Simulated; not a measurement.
# How the vibrations of AlNi change with volume

All numbers below come from DFT LDA, scalar-relativistic, plane waves, PAW. Settings: 420 eV plane-wave cutoff, Γ-centred 16×16×14 mesh, Fermi-Dirac smearing of 0.15 eV. No spin polarisation. Phonons by linear response, acoustic sum rule imposed.

Equilibrium structure at this level:
```
Al Ni
1.0
     2.00287   -2.00286    0.00000
     2.00287    2.00286    0.00000
     0.00000    0.00000    2.83513
Al Ni
1 1
Direct
  0.00000 0.00000 0.00000
  0.50000 0.50000 0.50000
```

In a metal, frequencies depend on the k mesh and the smearing, soft modes most. Spin polarisation was left out, and a magnetic state may lie lower.

Cells at 0.98 and 1.02 times the equilibrium volume were relaxed in shape and atoms as far as symmetry leaves them free; γ = −d ln ν / d ln V, modes matched by rank.

Problem. Give the optical frequencies at Γ (cm⁻¹) at the three volumes and the mode Grüneisen parameters.

Solution.
```
0.98 V    V  1.02 V     γ  degeneracy
   320  307     295  2.01           2
   320  307     295  2.02           1
```

Problem. What pressures hold the two strained cells, and what bulk modulus follows?

Solution. 3.91 GPa at 0.98 V and -3.51 GPa at 1.02 V, so B = −dP/d ln V ≈ 185 GPa.

Wall time of the runs, where recorded: LDA cell relaxation (2 atoms), 34 s; LDA fixed-volume relaxation (2 runs, 2 atoms), 34 to 37 s each; LDA phonon run (3 runs), 56 s to 2.3 min each. They ran on one thread of AMD EPYC 7R13 (Zen 3) or Intel Xeon at 2.5 GHz (Skylake/Cascade Lake). Each time covers all that its run computed. The hosts were shared with other jobs. The program was a development build.
